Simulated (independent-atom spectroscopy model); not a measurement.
**LiTi₂BiO₆: ion backscattering**

Material: LiTi₂BiO₆, density 5.773 g/cm³ (from a DFT-relaxed cell). Simulated ion backscattering from a thin film (Rutherford cross sections with L'Ecuyer screening, mean atomic weights, no energy loss or resonances); ideal resolution, and atoms about as light as the ion give no peak.

Conditions: 2 MeV ⁴He ions, scattering angle 165°.

```
energy (keV)  assignment  relative intensity  kinematic factor  cross section (b/sr)
         150          Li               0.061            0.0750               0.00550
         732           O                 5.0            0.3659                0.0757
        1438          Ti                14.1            0.7192                 0.638
        1855          Bi               100.0            0.9275                  9.07
```

Problem. How do the shares of the listed intensity compare with the atomic fractions?

Solution. Bi: 83.9 % of the intensity, 10.0 % of the atoms; Ti: 11.8 % of the intensity, 20.0 % of the atoms; O: 4.2 % of the intensity, 60.0 % of the atoms; Li: 0.1 % of the intensity, 10.0 % of the atoms. The Rutherford cross section grows roughly as Z².
